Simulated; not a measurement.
Zr₁₆Nb: course of a relaxation

Level of theory: DFT PBE, scalar-relativistic, plane waves, PAW. Run with 420 eV cutoff, 3×3×3 k-mesh, Gaussian smearing of 0.10 eV, no spin polarisation.

What was changed: Nb on a Zr site beside a Zr vacancy, charge +0, atoms relaxed.


Spin polarisation was left out.

Command:

```bash
dft run input.yaml --threads 4 --pin off --max-ram 8192MiB --backend cpu --events-out ev --progress --plain --runs-dir out
```

Input:

```yaml
crystal:
  lattice:
    - [4.8517212588, -2.8011425748, 5.165465592]
    - [0.0, 5.6022851496, 5.165465592]
    - [-4.8517212588, -2.8011425747, 5.165465592]
  atoms:
    - { symbol: Nb, position: [0.3055555556, 0.3055555556, 0.6388888889] }
    - { symbol: Zr, position: [0.9722222222, 0.6388888889, 0.6388888889] }
    - { symbol: Zr, position: [0.6388888889, 0.3055555556, 0.3055555556] }
    - { symbol: Zr, position: [0.9722222222, 0.3055555556, 0.9722222222] }
    - { symbol: Zr, position: [0.3055555556, 0.6388888889, 0.3055555556] }
    - { symbol: Zr, position: [0.6388888889, 0.9722222222, 0.6388888889] }
    - { symbol: Zr, position: [0.9722222222, 0.9722222222, 0.3055555556] }
    - { symbol: Zr, position: [0.6388888889, 0.6388888889, 0.9722222222] }
    - { symbol: Zr, position: [0.3055555556, 0.9722222222, 0.9722222222] }
    - { symbol: Zr, position: [0.3611111111, 0.6944444444, 0.6944444444] }
    - { symbol: Zr, position: [0.0277777778, 0.3611111111, 0.3611111111] }
    - { symbol: Zr, position: [0.3611111111, 0.3611111111, 0.0277777778] }
    - { symbol: Zr, position: [0.6944444444, 0.6944444444, 0.3611111111] }
    - { symbol: Zr, position: [0.0277777778, 0.0277777778, 0.6944444444] }
    - { symbol: Zr, position: [0.3611111111, 0.0277777778, 0.3611111111] }
    - { symbol: Zr, position: [0.0277777778, 0.6944444444, 0.0277777778] }
    - { symbol: Zr, position: [0.6944444444, 0.0277777778, 0.0277777778] }
basis:
  ecutwfc: 420
  xc_grid: 2
kpoints:
  mp_grid: { grid: [3, 3, 3], shift: [0.0, 0.0, 0.0] }
hamiltonian:
  xc: pbe
scf:
  occupations: { method: gaussian, width: 0.1 }
output:
  forces: true
  stress: false
  eigenvalues: true
  write_density: true
  write_potential: true
  elf: true
  volumetric_format: npy
relax:
  adjacent_minimum: "off"
  f_tol: 0.02
  max_steps: 60
```

F is the free energy.

Steps:

```csv
step,F − F(1) (eV),largest force component (eV/Å)
1,0.0000,0.460
2,-0.0519,0.369
3,-0.1497,0.111
4,-0.1596,0.017
5,-0.1596,0.017
```

Relaxed structure:

```cif
data_structure
_symmetry_space_group_name_H-M 'P 1'
_symmetry_Int_Tables_number 1
_cell_length_a 7.6202
_cell_length_b 7.6202
_cell_length_c 7.6202
_cell_angle_alpha 79.091
_cell_angle_beta 79.091
_cell_angle_gamma 79.091
_cell_volume 421.20
loop_
_atom_site_label
_atom_site_type_symbol
_atom_site_fract_x
_atom_site_fract_y
_atom_site_fract_z
_atom_site_occupancy
Nb1 Nb 0.29440 0.30980 0.64313 1
Zr1 Zr 0.97221 0.63536 0.63933 1
Zr2 Zr 0.63376 0.31217 0.31457 1
Zr3 Zr 0.97221 0.30599 0.96870 1
Zr4 Zr 0.30429 0.63147 0.30820 1
Zr5 Zr 0.63376 0.98124 0.64550 1
Zr6 Zr 0.96941 0.97237 0.30570 1
Zr7 Zr 0.63850 0.64036 0.97370 1
Zr8 Zr 0.30429 0.97486 0.96481 1
Zr9 Zr 0.36982 0.68500 0.68905 1
Zr10 Zr 0.03367 0.35336 0.36342 1
Zr11 Zr 0.36982 0.35572 0.01833 1
Zr12 Zr 0.69307 0.69856 0.36285 1
Zr13 Zr 0.03367 0.03009 0.68670 1
Zr14 Zr 0.36337 0.03257 0.36590 1
Zr15 Zr 0.02624 0.69045 0.02378 1
Zr16 Zr 0.69307 0.02952 0.03189 1
```

The run converged. The run took 110 s on 4 threads of Arm Neoverse V1, with other jobs on the host, peak memory 1.5 GiB.